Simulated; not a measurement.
**Bi₂Se₃ under strain — ²⁰⁹Bi nuclear quadrupole resonance**

Cell: an entry of the Crystallography Open Database (COD), relaxed with PBE at fixed cell and then changed (z stretched by 3 %, ions relaxed).

```xyz
5
Lattice="1.9650 1.1345 9.4169 -1.9650 1.1345 9.4169 0.0000 -2.2689 9.4169" Properties=species:S:1:pos:R:3 pbc="T T T"
Bi    0.0000    0.0000   16.8895
Bi    0.0000    0.0000   11.3613
Se    0.0000    0.0000   22.4321
Se    0.0000    0.0000    5.8187
Se    0.0000    0.0000    0.0000
```

Atom numbers follow the list; atoms alike are taken as one site, whose name carries the number of the first.

Computed with an electronic-structure code: DFT, PBE, plane waves and PAW, scalar-relativistic, 420 eV cutoff, Γ-centred 14×14×14 k-points, Fermi–Dirac smearing 0.05 eV.

²⁰⁹Bi: I = 9/2, Q = -516.0 mb (year-2017 value). Static lattice, zero field.

Question: At which frequencies do the ²⁰⁹Bi NQR lines lie?

Answer: For I = 9/2 and η = 0 the lines are |C_Q|/24 times 1, 2, 3 and 4; η shifts the lowest up most.

| site | atoms | V_zz (10²¹ V/m²) | C_Q (MHz) | η | line frequencies (MHz) |
| --- | --- | --- | --- | --- | --- |
| Bi | 1, 2 | 2.85 | -35.5 | 0.00 | 1.48, 2.96, 4.44, 5.92 |

An axis of threefold or higher order runs through Bi, so V_zz lies along it and η is zero.

With no gap above 0.1 eV, as in a metal, the gradients can converge slowly in k. Spin–orbit coupling is left out, which by the program's warning shifts gradients at and beside heavy atoms such as Bi by some per cent, and by up to a factor of two. Newer work puts Q(²⁰⁹Bi) near −420 mb, which would lower these couplings by about a fifth. Semilocal functionals make gaps too small and can close them, so the real compound need not be a metal. At this changed cell the PBE pressure is 10 GPa.

Cost: the run behind this (5 atoms in its input) needed 2.8 min of wall time on one thread of Intel Xeon 6975P-C (Granite Rapids), with a peak memory of 1.6 GiB. The command was `dft run input.yaml --threads 1 --pin off --max-ram 3072MiB --backend cpu --events-out ev --progress --plain --runs-dir out`. The host was shared, so the time is rough. The program was a development build.
